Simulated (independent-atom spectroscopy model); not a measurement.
# X-ray reflectivity of Ru / Si

Simulated: specular X-ray reflectivity by Parratt recursion with Névot-Croce roughness and Henke factors; no beam divergence or background; θ is the grazing angle of incidence, not 2θ. Photon energy 8047.8 eV; layers from the top.

| layer | density (g/cm³) | thickness (nm) | roughness of its top (nm) |
| --- | --- | --- | --- |
| Ru | 10.92 | 2.64 | 0.88 |
| Si | 2.33 | substrate | 0.66 |

```
θ (°)  log₁₀ R
  0.1    -0.02
 0.15    -0.03
  0.2    -0.06
 0.25    -0.31
  0.3    -0.51
 0.35    -0.67
  0.4    -0.81
 0.45    -0.95
  0.5    -1.09
 0.55    -1.22
  0.6    -1.36
 0.65    -1.49
  0.7    -1.63
 0.75    -1.76
  0.8    -1.90
 0.85    -2.05
  0.9    -2.19
 0.95    -2.35
    1    -2.50
 1.05    -2.67
  1.1    -2.84
 1.15    -3.01
  1.2    -3.20
 1.25    -3.39
  1.3    -3.60
 1.35    -3.81
  1.4    -4.04
 1.45    -4.28
  1.5    -4.53
 1.55    -4.79
  1.6    -5.04
 1.65    -5.25
  1.7    -5.40
 1.75    -5.48
  1.8    -5.52
 1.85    -5.54
  1.9    -5.56
 1.95    -5.59
    2    -5.64
 2.05    -5.69
  2.1    -5.76
 2.15    -5.84
  2.2    -5.94
 2.25    -6.04
  2.3    -6.14
 2.35    -6.26
  2.4    -6.38
 2.45    -6.51
  2.5    -6.65
 2.55    -6.79
```

The reflectivity stays below one half from 0.25° on. Away from its ends the grid shows no minima deeper than 0.02 in log₁₀ R, and log₁₀ R is -6.8 at 2.55°.
